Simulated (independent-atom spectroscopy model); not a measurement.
Calculated thin-foil intensities (RBEB ionisation, xraylib yields and rates) for an ideal detector. Only a fixed set of main lines is modelled (Kα, Kβ; from Sc Lℓ, Lη, Lα, Lβ1-4,6,15, Lγ1-3; from Gd Mα and Mβ, which are rough), and Siegbahn partners within 80 eV are merged at their weighted mean. Lines under 0.5 % are left out. Conditions: 100 keV beam, spectrum up to 10 keV.

Q: Every element of the compound shows at least one peak. Which elements are present, and in what ratio?

```
energy (keV)  relative intensity
       0.525               100.0
       1.254                20.9
       2.010                47.9
       2.136                 2.1
       3.045                0.94
       3.443                25.1
       3.663                10.6
       3.734                 4.4
       3.905                 3.0
       4.132                 1.3
       4.376                0.87
```

In this model the signal per atom, relative to the largest, is 0.569 for the peak at 0.525, 0.831 for the peak at 1.254, 0.953 for the peak at 2.010, 1.00 for the peak at 3.443.

A: MgSnP₂O₇. Assignments: 0.525 O Kα1,2, 1.254 Mg Kα1,2, 2.010 P Kα1,2, 2.136 P Kβ1,3, 3.045 Sn Lℓ, 3.443 Sn Lα1,2, 3.663 Sn Lβ1, 3.734 Sn Lβ3,4, 3.905 Sn Lβ2,15, 4.132 Sn Lγ1, 4.376 Sn Lγ2,3. Intensity over signal per atom gives O 100.0/0.569 ≈ 180, Mg 20.9/0.831 ≈ 25, P 47.9/0.953 ≈ 50, Sn 25.1/1.00 ≈ 25, in the ratio 7 : 1 : 2 : 1.
